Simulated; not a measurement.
# How far is this SnGe₂ from the hull?

These are results of DFT PBE, scalar-relativistic, plane waves, PAW, not measurements. Settings: cutoff 420 eV, Γ-centred meshes spaced at most about 0.3 Å⁻¹, and about 0.25 Å⁻¹ or finer for metals (2π included), Gaussian smearing. No spin polarisation.

Energies over the elements count from the elements' standard structures at the same level, with no fitted energy shifts. The references include grey tin.

Temperature and zero-point effects are left out.

The competitors are the elements and 3 reference phases of this chemical system (from databases or known types: Sn3Ge, SnGe, SnGe2), relaxed at the same level; other known phases may be missing.

The candidate was reached from: Ge/Sn ordered on a cell of Hg.

```cif
data_structure
_symmetry_space_group_name_H-M 'I-4m2'
_symmetry_Int_Tables_number 119
_cell_length_a 5.4426
_cell_length_b 5.4426
_cell_length_c 9.0630
_cell_angle_alpha 90.000
_cell_angle_beta 90.000
_cell_angle_gamma 90.000
_cell_volume 268.46
loop_
_atom_site_label
_atom_site_type_symbol
_atom_site_symmetry_multiplicity
_atom_site_Wyckoff_symbol
_atom_site_fract_x
_atom_site_fract_y
_atom_site_fract_z
_atom_site_occupancy
Sn1 Sn 4 f 0.00000 0.50000 0.42467 1
Ge1 Ge 2 d 0.50000 0.00000 0.25000 1
Ge2 Ge 4 e 0.50000 0.50000 0.18348 1
Ge3 Ge 2 a 0.00000 0.00000 0.00000 1
```

Q: Is it stable, and against what?

A: Not stable. Its formation energy is 0.196 eV/atom. The lowest competing mixture at this composition is this:

| phase | space group | source | share of atoms | ΔE_f (eV/atom) |
| --- | --- | --- | --- | --- |
| Sn | - | element | 0.3333 | 0.000 |
| Ge | - | element | 0.6667 | -0.0032 |

The lowest database cell of Ge (-0.0032) lies slightly below the reference, hence the non-zero entry.

The mixture lies at -0.002 eV/atom, and the candidate lies 198 meV/atom above it (199 meV/atom from unrounded values). The candidate matches no cell in the subsets of the Crystallography Open Database and the Materials Project at hand. It is metastable at best. Whether it is a true minimum wasn't tested by phonons.
